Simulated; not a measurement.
ZnSnN2:
```
CELL_PARAMETERS angstrom
      1.58223     0.91350     5.13544
     -1.58223     0.91350     5.13544
      0.00000    -1.82700     5.13544
ATOMIC_POSITIONS crystal
  Zn 0.00000 0.00000 0.00000
  Sn 0.50000 0.50000 0.50000
  N  0.75275 0.75275 0.75275
  N  0.24725 0.24725 0.24725
```

Cartesian axes are those of the cell as given.

Task: Give the high-frequency dielectric tensor and the Born effective charge tensors of the independent atoms from DFPT, PBEsol in a plane-wave PAW code.

Result: 
ε∞:
```
9.43  0.00  0.00
0.00  9.43  0.00
0.00  0.00  9.00
```
Z* of atom 1 (Zn), rows: field, columns: displacement, in e:
```
2.61  0.00  0.00
0.00  2.61  0.00
0.00  0.00  3.17
```
Z* of atom 2 (Sn), rows: field, columns: displacement, in e:
```
4.53  0.00  0.00
0.00  4.53  0.00
0.00  0.00  3.18
```
Z* of atom 3 (N), rows: field, columns: displacement, in e:
```
-3.57   0.00   0.00
 0.00  -3.57   0.00
 0.00   0.00  -3.17
```

Space group R-3m. The start of the workflow was typed in or built on a structure type; neither database checked (COD, Materials Project) lists it. Its standing as an ambient phase is unchecked. Symmetry was held in the PBEsol relaxation. At this level the phase is mechanically unstable. Its formation energy is positive at this level, so the cell may be metastable or incomplete. Scalar-relativistic: spin–orbit coupling is off unless named, which matters more the heavier the elements.

Potentials: the earlier of the program's two PAW sets. The files were generated under PBE; for other functionals the program regenerates the frozen cores, and for LDA and PBEsol the local potential too.
